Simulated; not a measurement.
AlGa3N4:
```
CELL_PARAMETERS angstrom
      3.16467     0.00000     0.00000
     -1.58233     2.74068     0.00000
      0.00000     0.00000    10.28331
ATOMIC_POSITIONS crystal
  Ga 0.66667 0.33333 0.00288
  N  0.66667 0.33333 0.19292
  Ga 0.00000 0.00000 0.25549
  N  0.00000 0.00000 0.44560
  Ga 0.66667 0.33333 0.50855
  N  0.66667 0.33333 0.69911
  Al 0.00000 0.00000 0.75487
  N  0.00000 0.00000 0.93926
```

PBEsol in a plane-wave PAW code gives a gap of 2.29 eV without spin–orbit coupling, maximum at Γ, minimum at Γ.

### Question
What happens when spin–orbit coupling is switched on?

### Answer
The gap shrinks by 0.01 eV, to 2.28 eV; maximum at Γ, minimum at Γ.

### Question
Give the electron effective mass with spin–orbit coupling.

### Answer
0.20 mₑ (isotropic).

Space group P3m1. The start of the workflow was typed in or built on a structure type; neither database checked (COD, Materials Project) lists it. Its standing as an ambient phase is unchecked. Symmetry was held in the PBEsol relaxation; whether a distortion lowers the energy is not shown.

Potentials: the earlier of the program's two PAW sets. The files were generated under PBE; for other functionals the program regenerates the frozen cores, and for LDA and PBEsol the local potential too.
